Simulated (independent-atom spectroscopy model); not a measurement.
Calculated for a thin film: kinematic factor at the mean atomic weight, Rutherford cross section in the laboratory frame with L'Ecuyer screening, area = atoms × cross section. Energy loss, isotope splitting and nuclear resonances are left out, resolution is ideal, and atoms about as light as the ion give no peak. Conditions: 2.3 MeV ⁴He ions, scattering angle 170°.

Question: Every element of the compound shows at least one peak. Which elements are present, and in what ratio?

| energy (keV) | relative intensity |
| --- | --- |
| 1144 | 68.9 |
| 1398 | 100.0 |
| 1803 | 89.8 |

In this model the signal per atom, relative to the largest, is 0.128 for the peak at 1144, 0.278 for the peak at 1398, 1.00 for the peak at 1803.

Answer: Na₆ZnS₄. Assignments: 1144 Na, 1398 S, 1803 Zn. Intensity over signal per atom gives Na 68.9/0.128 ≈ 540, S 100.0/0.278 ≈ 360, Zn 89.8/1.00 ≈ 90, in the ratio 6 : 4 : 1.
